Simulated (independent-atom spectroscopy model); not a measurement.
Simulated survey. Each area is atoms × Dirac-Hartree-Slater cross section × dipole angular factor (unpolarised light) × TPP-2M mean free path, with flat transmission and tabulated elemental binding energies, so there are no chemical shifts. The TPP-2M gap parameter is set to 0, which shortens the paths if the solid is an insulator. Listed are full shells bound by more than 14 eV, with kinetic energy above 150 eV and area above 1 % of the strongest (a doublet is listed only if both partners pass the cuts on binding and kinetic energy, and then whole if its stronger partner passes 1 %); Auger lines and the 2s levels of N, O and F are left out, and shallow levels are bands in real solids. Conditions: photon energy 1486.7 eV, 60° between source and analyser; density 12.719 g/cm³.

**Question.** Every element of the compound shows at least one peak. Which elements are present, and in what ratio?

```
binding energy (eV)  relative intensity
               24.1                 1.8
               30.8                0.86
               73.5                11.5
               94.6                 4.6
              117.8               100.0
              122.2                78.4
              136.0                 4.7
              160.0                34.4
              308.2                11.5
              343.5                 5.0
              385.0                94.1
              405.7                62.8
              432.4                 4.1
              609.5                39.9
              720.5                12.4
              846.2                10.4
```

In this model the signal per atom, relative to the largest, is 1.00 for the peak at 160.0, 0.970 for the peak at 117.8.

**Answer.** HoTl₃. Assignments: 24.1 Ho 5p3/2, 30.8 Ho 5p1/2, 73.5 Tl 5p3/2, 94.6 Tl 5p1/2, 117.8 Tl 4f7/2, 122.2 Tl 4f5/2, 136.0 Tl 5s, 160.0 Ho 4d, 308.2 Ho 4p3/2, 343.5 Ho 4p1/2, 385.0 Tl 4d5/2, 405.7 Tl 4d3/2, 432.4 Ho 4s, 609.5 Tl 4p3/2, 720.5 Tl 4p1/2, 846.2 Tl 4s. Intensity over signal per atom gives Ho 34.4/1.00 ≈ 34, Tl 100.0/0.970 ≈ 100, in the ratio 1 : 3.
